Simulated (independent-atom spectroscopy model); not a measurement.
# Sr₂CaTlCu₂O₇: calculated X-ray and electron spectroscopy data

Density 6.223 g/cm³ (from a DFT-relaxed cell); formula mass 659 g/mol; mass fractions Sr 26.6 %, Ca 6.1 %, Tl 31.0 %, Cu 19.3 %, O 17.0 %.

**X-ray fluorescence.** Simulated primary fluorescence of a thick homogeneous sample (Sherman equation, xraylib cascade cross sections); no secondary enhancement or detector response. Only a fixed set of main lines is modelled (Kα, Kβ; from Sc Lℓ, Lη, Lα, Lβ1-4,6,15, Lγ1-3; from Gd Mα and Mβ, which are rough), and Siegbahn partners within 80 eV are merged at their weighted mean. Lines under 1 keV or 0.3 % are left out.

Conditions: 40 keV photons, incidence 90°, take-off 30° from the surface.

| energy (keV) | assignment | relative intensity | depth (μm) |
| --- | --- | --- | --- |
| 8.041 | Cu Kα1,2 | 13.4 | 6.5 |
| 8.905 | Cu Kβ1,3 | 2.3 | 8.4 |
| 8.953 | Tl Lℓ | 1.5 | 8.5 |
| 10.172 | Tl Lα2 | 2.6 | 7.7 |
| 10.268 | Tl Lα1 | 23.7 | 7.9 |
| 10.994 | Tl Lη | 0.47 | 9.4 |
| 11.812 | Tl Lβ6 | 0.48 | 11 |
| 11.931 | Tl Lβ4 | 3.4 | 11 |
| 12.213 | Tl Lβ1 | 22.6 | 12 |
| 12.269 | Tl Lβ2,15 | 7.8 | 12 |
| 12.390 | Tl Lβ3 | 4.1 | 13 |
| 14.142 | Sr Kα1,2 | 100.0 | 12 |
| 14.291 | Tl Lγ1 | 4.5 | 12 |
| 14.625 | Tl Lγ2 | 0.95 | 13 |
| 14.738 | Tl Lγ3 | 0.96 | 11 |
| 15.832 | Sr Kβ1,3 | 15.6 | 12 |
| 16.085 | Sr Kβ2 | 2.1 | 12 |

The depth is the 1/e sampling depth of each line in this geometry.

**Photoelectron survey.** Simulated without chemical shifts from Dirac-Slater cross sections, dipole angular factors and TPP-2M paths; analyser transmission is flat. The TPP-2M gap parameter is set to 0, which shortens the paths if the solid is an insulator. At this photon energy non-dipole terms are ignored and TPP-2M is extrapolated. Listed are full shells bound by more than 14 eV, with kinetic energy above 150 eV and area above 1 % of the strongest (a doublet is listed only if both partners pass the cuts on binding and kinetic energy, and then whole if its stronger partner passes 1 %); Auger lines and the 2s levels of N, O and F are left out, and shallow levels are bands in real solids.

Conditions: photon energy 5414.7 eV, 54.7° between source and analyser.

```
binding energy (eV)  assignment  relative intensity
               20.1    Sr 4p3/2                 1.8
               21.6    Sr 4p1/2                 1.0
               38.9       Sr 4s                 2.0
               73.5    Tl 5p3/2                 5.2
               75.1    Cu 3p3/2                 3.9
               77.3    Cu 3p1/2                 2.1
               94.6    Tl 5p1/2                 2.8
              117.8    Tl 4f7/2                 5.5
              122.2    Tl 4f5/2                 4.4
              122.5       Cu 3s                 5.7
              134.2    Sr 3d5/2                 2.6
              136.0    Sr 3d3/2                 1.8
              136.0       Tl 5s                 2.6
              270.0    Sr 3p3/2                15.0
              280.3    Sr 3p1/2                 8.2
              346.2    Ca 2p3/2                 2.2
              349.7    Ca 2p1/2                 1.1
              358.7       Sr 3s                13.1
              385.0    Tl 4d5/2                27.4
              405.7    Tl 4d3/2                20.3
              438.4       Ca 2s                 5.9
              532.0        O 1s                19.4
              609.5    Tl 4p3/2                26.1
              720.5    Tl 4p1/2                13.4
              846.2       Tl 4s                10.5
              932.7    Cu 2p3/2                28.0
              952.3    Cu 2p1/2                15.0
             1096.7       Cu 2s                33.1
             1940.0    Sr 2p3/2                80.3
             2007.0    Sr 2p1/2                43.4
             2216.0       Sr 2s                51.5
             2389.0    Tl 3d5/2               100.0
             2485.0    Tl 3d3/2                72.2
             2957.0    Tl 3p3/2                62.7
             3416.0    Tl 3p1/2                25.6
             3704.0       Tl 3s                15.4
             4038.5       Ca 1s                31.6
```

**X-ray optical constants.** Calculated from Henke scattering factors for independent atoms, n = 1 − δ + iβ; rough below about 100 eV and near edges. The attenuation length counts photoabsorption alone, and no critical angle is given where β exceeds 0.3 δ.

| hν (eV) | δ | β | attenuation length (μm) | critical angle (°) |
| --- | --- | --- | --- | --- |
| 65.5 | 8.386e-02 | 5.846e-02 | 0.0258 | – |
| 69.1 | 7.663e-02 | 5.122e-02 | 0.0279 | – |
| 91.84 | 4.660e-02 | 2.582e-02 | 0.0416 | – |
| 524.9 | 2.365e-03 | 1.191e-03 | 0.158 | – |
| 1253.6 | 6.070e-04 | 1.750e-04 | 0.450 | 2.00 |
| 1486.7 | 4.396e-04 | 9.858e-05 | 0.673 | 1.70 |
| 2293.2 | 1.802e-04 | 4.031e-05 | 1.07 | 1.09 |
| 4510.8 | 5.480e-05 | 7.328e-06 | 2.98 | 0.600 |
| 6010 | 3.109e-05 | 2.615e-06 | 6.28 | 0.452 |
| 12400 | 7.125e-06 | 2.885e-07 | 27.6 | 0.216 |

The total electron density is 1.66 per Å³.

**Core-loss edges.** Simulated for a thin specimen: atoms × partial cross section (first Born approximation, Dirac-Hartree-Slater continuum), single scattering, no white lines or giant resonances. Listed are K, p, d and f edges from 35 to 3200 eV; where a pair is split by more than 0.35 of the window only the lower edge is given, and overlap of windows is ignored.

Conditions: 300 keV beam, collection semi-angle 20 mrad, window 200 eV.

```
edge (eV)  assignment  relative intensity  cross section (b)
       74     Tl O2,3                31.8              58500
       75     Cu M2,3                43.4              39900
      118     Tl N6,7                29.4              54100
      134     Sr M4,5               100.0              91800
      270     Sr M2,3                10.8               9890
      346     Ca L2,3                10.1              18600
      385     Tl N4,5                 2.6               4830
      532         O K                 9.7               2550
      610       Tl N3                0.63               1150
      933     Cu L2,3                 3.2               2900
     1940     Sr L2,3                0.55                504
     2389       Tl M5                0.19                349
     2957       Tl M3               0.038               69.2
```
